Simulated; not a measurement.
TaTe (Cmcm), relaxed with PBE (plane waves, PAW): a = 3.625 Å, b = 10.174 Å, c = 4.749 Å, α = 90.00°, β = 90.00°, γ = 90.00°.

| Item | Result |
|---|---|
| ΔH_f (eV/atom) | 0.11 |

### Question
The same phase is relaxed and computed with r²SCAN in the same code. What are the cell and these values now?

### Answer
a = 3.6301 Å, b = 10.1230 Å, c = 4.7343 Å, α = 90.00°, β = 90.00°, γ = 90.00°.

ΔH_f (eV/atom): 0.07

Typed or built starts, not in the databases checked: TaTe, Cmcm (Te on 4c, Ta on 4c). All cells were relaxed under the symmetry of their starts (and spin orders); stability against distortions was not tested throughout. Rows with no word on spin ran without spin polarisation. Spin–orbit coupling is left out wherever it is not named.

Potentials: the earlier of the program's two PAW sets.

The program is a plane-wave DFT code.

Formation energies count from the lowest solids of the elements computed at the same level, not from gases.
